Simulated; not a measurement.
**Ca2Al2O3: a first pass over candidate cells**

Level of theory: DFT PBE, scalar-relativistic, plane waves, PAW. Each cell gets a short relaxation within its symmetry: 420 eV, a coarse mesh through Γ, smearing of 0.2 eV, at most 16 steps to 0.08 eV/Å and 0.8 GPa. No spin polarisation. Energies are free energies per atom, good to about 0.1 eV/atom between metallic cells, end volumes are rough, and groups of ends are read at 0.1 Å.

The candidates are structure types from databases with the species swapped, cells proposed by chemical analogy and random cells on Wyckoff sites, with guessed sizes. Not shown: 1 further candidate, unfinished, in doubt or set aside.

| # | made from | sites | V start (Å³/atom) |
| --- | --- | --- | --- |
| 1 | proposed by analogy (I2_13) | Ca 8a; Al 8a; O 12b | 14.5 |
| 2 | random sites (P6/mmm) | Ca 2d; Al 1b, 1a; O 3g | 18.0 |
| 3 | proposed by analogy (P-3m1) | Ca 2d; Al 2c; O 2d, 1a | 14.5 |
| 4 | proposed by analogy (P-3m1) | Ca 2d; Al 2d; O 2d, 1a | 14.9 |
| 5 | Ni3Pb2S2 cell (R-3m) | Ca 3a, 3b; Al 6c; O 9d | 13.4 |
| 6 | random sites (P-3m1) | Ca 2d; Al 2c; O 3f | 15.1 |
| 7 | random sites (P4/mmm) | Ca 2f; Al 2h; O 1d, 2e | 16.5 |
| 8 | Mg2H2O3 cell (P-3m1) | Ca 2d; Al 2d; O 2d, 1a | 12.5 |
| 9 | random sites (P4mm) | Ca 1a, 1b; Al 2c; O 1b, 2c | 14.7 |
| 10 | random sites (P-3m1) | Ca 2d; Al 2d; O 3f | 16.4 |
| 11 | random sites (P31m) | Ca 1a, 1a; Al 2b; O 3c | 15.5 |
| 12 | Ni3Pb2S2 cell (R-3m) | Ca 6c; Al 3b, 3a; O 9d | 13.6 |
| 13 | random sites (P-6m2) | Ca 1b, 1d; Al 1e, 1c; O 1a, 2i | 18.8 |
| 14 | random sites (R-3m) | Ca 6c; Al 6c; O 9e | 16.6 |
| 15 | random sites (P-62m) | Ca 2c; Al 2d; O 3f | 18.0 |
| 16 | Ti2Co3Sn2 cell (R3m) | Ca 3a, 3a; Al 3a, 3a; O 3a, 3a, 3a | 13.9 |
| 17 | random sites (P-6m2) | Ca 2g; Al 1b, 1c; O 1a, 1e, 1d | 14.7 |
| 18 | random sites (I4/mmm) | Ca 4e; Al 4d; O 4c, 2b | 15.7 |
| 19 | random sites (P6/mmm) | Ca 2d; Al 2e; O 2e, 1a | 18.5 |
| 20 | random sites (P4/mmm) | Ca 1d, 1c; Al 2e; O 2g, 1b | 14.7 |
| 21 | random sites (C2/m) | Ca 4f; Al 4g; O 2c, 4e | 17.3 |
| 22 | Ho2Cr2C3 cell (C2/m) | Ca 4i; Al 4i; O 4i, 2c | 12.7 |
| 23 | random sites (I4/mmm) | Ca 4d; Al 4e; O 4c, 2b | 18.6 |
| 24 | random sites (P3m1) | Ca 1b, 1b; Al 1c, 1a; O 1c, 1a, 1c | 16.5 |
| 25 | Er2Al3Si2 cell (C2/m) | Ca 4i; Al 4i; O 4i, 2a | 15.6 |
| 26 | random sites (Cmmm) | Ca 4f; Al 4k; O 4k, 2c | 14.8 |
| 27 | proposed by analogy (I4/mmm) | Ca 4e; Al 4c; O 4e, 2a | 14.5 |
| 28 | random sites (P-3m1) | Ca 2d; Al 2c; O 2d, 1a | 15.6 |
| 29 | random sites (P31m) | Ca 2b; Al 1a, 1a; O 3c | 16.8 |
| 30 | random sites (P6mm) | Ca 2b; Al 2b; O 3c | 16.3 |

**Question.** Rank the ends, and say which starts fall together.

**Answer.** The lowest end has space group I2_13 (No. 199) and 14.5 Å³/atom; only candidate 1 reaches it. The lowest start before relaxing, candidate 4, ends close behind. 2 other ends lie within 0.1 eV/atom of it, so the top isn't resolved yet.

```csv
#,E start (eV/atom),E end (eV/atom),end group,V end (Å³/atom),finished,same end as
1,0.42,0.00,I2_13,14.5,yes,-
5,0.66,0.01,R-3m,14.9,yes,-
8,6.12,0.07,P-3m1,15.8,yes,-
4,0.14,0.07,P-3m1,15.7,yes,8
10,3.32,0.22,P-3m1,22.5,yes,-
25,2.10,0.23,C2/m,14.0,stopped early,-
29,2.02,0.29,P-62m,21.1,yes,-
22,0.73,0.30,C2/m,15.2,stopped early,-
9,2.47,0.31,P4mm,14.8,yes,-
3,0.68,0.36,P-3m1,13.6,yes,-
11,2.54,0.43,P31m,20.3,stopped early,-
30,1.44,0.46,P6mm,22.1,yes,-
14,1.70,0.49,R-3m,21.5,yes,-
24,2.52,0.51,P3m1,16.5,stopped early,-
26,4.01,0.53,P4/mmm,26.5,stopped early,-
21,1.59,0.66,Cmmm,19.4,yes,-
27,1.21,0.81,I4/mmm,17.9,yes,-
16,1.11,0.88,R3m,16.3,yes,-
28,1.50,1.07,P-3m1,17.3,yes,-
18,1.89,1.13,I4/mmm,23.2,yes,-
23,2.68,1.24,I4/mmm,33.4,yes,-
12,1.64,1.25,R-3m,19.8,yes,-
17,3.50,1.40,P-6m2,19.0,stopped early,-
19,3.75,1.43,P6/mmm,20.5,yes,-
6,2.40,1.51,P-3m1,19.5,stopped early,-
2,3.49,1.57,P6/mmm,31.9,yes,-
13,1.92,1.62,P-6m2,15.8,yes,-
15,3.18,1.92,P-62m,37.7,yes,-
7,4.17,2.22,P4/mmm,24.4,stopped early,-
20,3.71,2.86,P4/mmm,27.4,yes,-
```

Energies count from the lowest end; groups are read at 0.1 Å. Cells stopped early, at the step cap or the time limit, are upper bounds. Ends are matched loosely, so a merged end can be a slightly distorted copy, and ends listed apart can be strained forms of one structure.

The runs shown took about 13 CPU minutes on Intel(R) Xeon(R) 6975P-C (Granite Rapids), a shared host. Some candidate types were left out of the draw beforehand, so a known form may be missing.
